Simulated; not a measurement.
# How far is this NaCl from the hull?

Theory: DFT PBE, scalar-relativistic, plane waves, PAW. All cells share a 420 eV cutoff and Γ-centred k meshes spaced at most about 0.3 Å⁻¹ (2π included). No spin polarisation.

Energies over the elements count from the elements' standard structures at the same level (Cl₂ as a molecule), with no fitted energy shifts.

All energies are static (0 K, no zero-point motion).

The competitors are the elements and 2 reference phases of this chemical system (from databases or known types: Na2Cl, NaCl), relaxed at the same level; other known phases may be missing.

The candidate was reached from: 4-connected net, two elements alternating.

```
Na Cl
1.0
    -4.26231    4.26231    4.26231
     4.26231   -4.26231    4.26231
     4.26231    4.26231   -4.26231
Na Cl
4 4
Direct
  0.31170 0.00000 0.00000
  0.68830 0.68830 0.68830
  0.00000 0.31170 0.00000
  0.00000 0.00000 0.31170
  0.00000 0.67038 0.00000
  0.32962 0.32962 0.32962
  0.67038 0.00000 0.00000
  0.00000 0.00000 0.67038
```

Q: Is it stable, and against what?

A: Not the lowest form: another structure of the same formula lies lower. Its formation energy is -1.755 eV/atom. The lowest competing phase at this composition is this:

```
phase      space group  source  share of atoms  ΔE_f (eV/atom)
 NaCl  Fm-3m (No. 225)     COD          1.0000          -1.848
```

The candidate lies 93 meV/atom above this phase. The candidate matches no cell in the subsets of the Crystallography Open Database and the Materials Project at hand. It is metastable at best. Checks: no imaginary mode at Γ (other wave vectors untested).
